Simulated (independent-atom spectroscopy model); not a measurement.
## X-ray reflectivity of MoSe₂ / LiF / GaN

Calculated: specular X-ray reflectivity by Parratt recursion with Névot-Croce roughness and Henke factors; no beam divergence or background; θ is the grazing angle of incidence, not 2θ. Photon energy 8047.8 eV; layers from the top.

```csv
layer,density (g/cm³),thickness (nm),roughness of its top (nm)
MoSe₂,6.44,40.2,0.91
LiF,2.46,4.65,0.24
GaN,6.15,substrate,0.89
```

```
θ (°)  log₁₀ R
 0.07    -0.01
 0.09    -0.01
 0.11    -0.01
 0.13    -0.02
 0.15    -0.02
 0.17    -0.02
 0.19    -0.03
 0.21    -0.03
 0.23    -0.04
 0.25    -0.05
 0.27    -0.06
 0.29    -0.07
 0.31    -0.09
 0.33    -0.15
 0.35    -0.46
 0.37    -0.65
 0.39    -0.75
 0.41    -2.02
 0.43    -0.95
 0.45    -1.05
 0.47    -2.27
 0.49    -1.62
 0.51    -1.26
 0.53    -1.53
 0.55    -3.02
 0.57    -2.02
 0.59    -1.63
 0.61    -1.80
 0.63    -2.65
 0.65    -2.85
 0.67    -2.10
 0.69    -2.06
 0.71    -2.46
 0.73    -4.11
 0.75    -2.84
 0.77    -2.46
 0.79    -2.54
 0.81    -3.03
 0.83    -4.05
 0.85    -3.23
 0.87    -2.94
 0.89    -3.00
 0.91    -3.31
 0.93    -3.89
 0.95    -3.90
 0.97    -3.48
 0.99    -3.32
 1.01    -3.39
 1.03    -3.79
 1.05    -5.07
```

The reflectivity stays below one half from 0.35° on. Away from its ends the grid shows 7 minima deeper than 0.02 in log₁₀ R, and log₁₀ R is -5.1 at 1.05°.
